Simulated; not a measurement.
**wurtzite-structured ThS**

Method: PBEsol, scalar-relativistic; no spin polarisation; PAW, 420 eV, Γ-centred 10×10×4 mesh, 0.05 eV Gaussian smearing; PAW files: the program's generated set soft_2.

```yaml
crystal:
  lattice:
    - [3.74807, 0.00000, 0.00000]
    - [-1.87403, 3.24592, 0.00000]
    - [0.00000, 0.00000, 9.00174]
  atoms:
    - { symbol: Th, position: [0.66667, 0.33333, 0.96282] }
    - { symbol: Th, position: [0.33333, 0.66667, 0.46282] }
    - { symbol: S, position: [0.66667, 0.33333, 0.66238] }
    - { symbol: S, position: [0.33333, 0.66667, 0.16238] }
```

This is a trial structure; measured cells of the compound in the Crystallography Open Database are in space group Fm-3m (rock salt).

Q: Which orbitals carry the states at the Fermi level, and how many states are there?

A: Within 0.1 eV of it: Th 6d 58 %, Th 5f 26 % (shares among the projected shells). The Fermi level sits on a steep edge: the density of states is 1.4, 3.2 and 4.8 states/eV per cell at −0.1, 0 and +0.1 eV.

Density of states (tetrahedra, averaged over 0.5 eV; states/eV per cell of 4 atoms; energy in eV from the Fermi level; projections on Löwdin-orthogonalised atomic orbitals, summed over sites):

| E | total | Th 5f | Th 6d | S 3p | Th 7s | Th 6p |
| --- | --- | --- | --- | --- | --- | --- |
| -5.60 | 0.3 | 0.0 | 0.1 | 0.2 | 0.0 | 0.0 |
| -5.10 | 4.9 | 0.1 | 1.2 | 3.0 | 0.4 | 0.1 |
| -4.60 | 3.5 | 0.1 | 0.8 | 2.2 | 0.2 | 0.1 |
| -4.10 | 3.6 | 0.1 | 0.9 | 2.3 | 0.0 | 0.1 |
| -3.60 | 5.8 | 0.2 | 1.0 | 4.1 | 0.2 | 0.2 |
| -3.10 | 5.8 | 0.4 | 0.9 | 4.3 | 0.0 | 0.1 |
| -2.60 | 0.2 | 0.0 | 0.0 | 0.1 | 0.0 | 0.0 |
| -2.10 | 0.0 | 0.0 | 0.0 | 0.0 | 0.0 | 0.0 |
| -1.60 | 0.4 | 0.0 | 0.3 | 0.0 | 0.0 | 0.0 |
| -1.10 | 2.4 | 0.2 | 1.6 | 0.2 | 0.2 | 0.0 |
| -0.60 | 3.7 | 0.5 | 2.2 | 0.4 | 0.4 | 0.1 |
| -0.10 | 2.7 | 0.6 | 1.6 | 0.2 | 0.2 | 0.0 |
| 0.40 | 4.3 | 1.5 | 2.1 | 0.2 | 0.3 | 0.1 |
| 0.90 | 4.2 | 2.4 | 1.3 | 0.1 | 0.1 | 0.0 |
| 1.40 | 14.8 | 11.2 | 2.5 | 0.2 | 0.2 | 0.1 |
| 1.90 | 13.8 | 11.5 | 1.5 | 0.3 | 0.2 | 0.0 |
| 2.40 | 19.5 | 16.8 | 2.0 | 0.3 | 0.1 | 0.0 |
| 2.90 | 6.7 | 4.5 | 1.6 | 0.3 | 0.1 | 0.0 |

A formal count (Th⁴⁺, S²⁻) leaves 2 electrons a formula unit beyond the anions' closed shells. They go into the bands above the anion p states, which fits the metal found.

Scalar-relativistic only: spin–orbit splittings of the heavy atoms' levels are missing.

The PBEsol single point behind this (4 atoms in its input) took 31 s of wall time on 4 threads (processor not recorded). The program was a development build.
